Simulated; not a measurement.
Reading a calculation: PaS2 in the fluorite structure

The computed numbers are results of PBE+U (U_eff = 3 eV on Pa 5f), scalar-relativistic (collinear spin) in a plane-wave PAW code at 420 eV, 6×6×6 k-mesh, Gaussian smearing of 0.05 eV; PAW files: the program's generated set soft_2.

The cell came from substitution into a structure type; whether the compound takes it is for experiment to say.

The relaxed structure (symmetry read at 0.01 Å). The structure is cubic, space group Fm-3m (No. 225). Conventional cell: a = 6.638 Å, b = 6.638 Å, c = 6.638 Å, α = 90.00°, β = 90.00°, γ = 90.00°. Pa (site symmetry m-3m) has 8 S at 2.87 Å as nearest neighbours. S (site symmetry -43m) has 4 Pa at 2.87 Å as nearest neighbours. (Neighbours are counted to 15 % beyond the shortest distance.)

Results at this level of theory:

```
Volume                                       : 24.37 Å³/atom
Band gap                                     : 1.86 eV
Smallest direct gap                          : 1.89 eV (over both spins)
Magnetic state                               : ferromagnetic (the only order tried)
Site spin moments                            : Pa 0.93 μB
Spin moment of the cell                      : 1.00 μB
Bader charges                                : Pa 2.27; S -1.13 e
f electrons (orthogonalised atomic orbitals) : Pa 1.66
Bulk modulus (Birch–Murnaghan)               : 90 GPa
Pressure derivative B0′                      : 4.0
```

**Question.** Should it be a metal or an insulator?

**Answer.** Formal charges Pa⁴⁺, S²⁻ leave Pa⁴⁺ with an open 5f¹ shell. A part-filled shell gives a gap only if something splits it: here the Hubbard U pushes the occupied f orbitals down and the empty ones up, perhaps past the metal's d band, and the gap is 1.86 eV.

It is indirect by only 0.03 eV, as good as direct: 1.86 eV. Within 0.6 eV of the edges the projected states are 50 % Pa 5f at the top of the valence band and 57 % Pa 5f at the bottom of the conduction band. The 5f shell leads at both edges but is strongly mixed, between the Mott–Hubbard and the charge-transfer pattern.

**Question.** What moment should the f shell carry?

**Answer.** Hund's first rule gives Pa⁴⁺ with 1 f electron 1 unpaired spin, a spin moment of 1 μB; the run has 0.93 μB on Pa (atomic spheres) and 1.66 f electrons on orthogonalised orbitals. The moment is close to the ion's, so in this run the shell is localised and nearly fully polarised. Without spin–orbit coupling the orbital moment, which opposes the spin in such a shell (free ion: L = 3 beside 2S = 1), is missing, so this isn't the moment that neutrons would see.

**Question.** What fixes the bond lengths?

**Answer.** Shannon's ionic radii give a check on the bond lengths: Pa⁴⁺ with 8 neighbours 1.01 Å + S²⁻ 1.84 Å (six-fold value) = 2.85 Å against a computed mean of 2.87 Å. Sums and bonds agree within 3 %, so ion sizes set the bond lengths.

Bader charges against formal ones: Pa +2.27 (+4), S −1.13 (−2). The cations give up 57 % of the formal charge; Bader charges stay under formal ones because the anions' density reaches into the cations' basins, the more so the higher the formal charge and the softer the anion.

**Question.** How stiff is it, in energy terms?

**Answer.** B0·V0 = 89.6 GPa × 24.37 Å³ = 13.63 eV/atom sets the scale: near the minimum ΔE ≈ ½ B0 V0 x², with x = V/V0 − 1, and a pressure of 0.9 GPa squeezes the volume by about 1 %. At the ends of the curve: x = −5.5 % predicts 20.6 meV/atom and the run gives 22.6; x = +10.0 % predicts 68.2 meV/atom and the run gives 58.2. The curve is steeper than the parabola on the compressed side and flatter on the expanded side: the bulk modulus rises with pressure.

Open d and f shells can converge to several self-consistent states; this is the one that the run reached. For elements this heavy, spin–orbit coupling would shift levels and gaps; it isn't included here. The order of the orbitals lowers the symmetry, along an axis that is one of several equivalent ones. Site moments are of spin, integrated over atomic spheres. A U this large suits oxides and halides; in a less ionic compound it may overlocalise the f shell and swell the cell. No antiparallel order was tried.

Timing: 8 of the runs behind this (inputs of 3 atoms) took 24 to 57 s of wall time each (median 26 s), on 2 threads of Arm Neoverse V2. Launch command: `dft run input.yaml --threads 2 --pin off --max-ram 3072MiB --backend cpu --events-out ev --progress --plain --runs-dir out`. The hosts were shared with other jobs. The program was a development build.
